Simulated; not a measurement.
InGaAs$_{2}$:
Space group P-4m2 (No. 115); a = 4.153 Å, b = 4.153 Å, c = 5.919 Å, α = 90.00°, β = 90.00°, γ = 90.00°

| atom | site | symmetry | x | y | z |
|---|---|---|---|---|---|
| In | 1d | -4m2 | 0.0000 | 0.0000 | 0.5000 |
| Ga | 1b | -4m2 | 0.5000 | 0.5000 | 0.0000 |
| As | 2g | 2mm. | 0.0000 | 0.5000 | 0.2301 |

Relaxed at zero pressure with the unnamed program at the r²SCAN level (PAW).

The volume is lowered by 3 % and shape and atoms relax at that volume. What pressure results, and how do the axes share the change?

2.1 GPa; a -1.0 %, b -1.0 %, c -1.0 %; the energy rises by 5 meV/atom.

The gap sampled on the k-mesh is 0.30 eV before. And after?

0.49 eV.

Give the new structure.


Space group P-4m2 (No. 115); a = b = 4.1103 Å, c = 5.8623 Å, α = β = γ = 90.00°

```csv
atom,site,symmetry,x,y,z
In,1d,-4m2,0.0000,0.0000,0.5000
Ga,1b,-4m2,0.5000,0.5000,0.0000
As,2g,2mm.,0.0000,0.5000,0.2296
```

The phase is kept; no other phase was compared at this pressure.

The first step of the workflow began from a Materials Project structure, measured or hypothetical; the Crystallography Open Database copy checked does not list it. With In and Ga taken as one species the cell has the higher symmetry F-43m, so it may be an ordered model of a mixed-site phase. Its standing as an ambient phase is unchecked. Symmetry was held in the r²SCAN relaxation; whether a distortion lowers the energy is not shown. Scalar-relativistic: spin–orbit coupling is off unless named, which matters more the heavier the elements.

Potentials: the later of the program's two PAW sets.
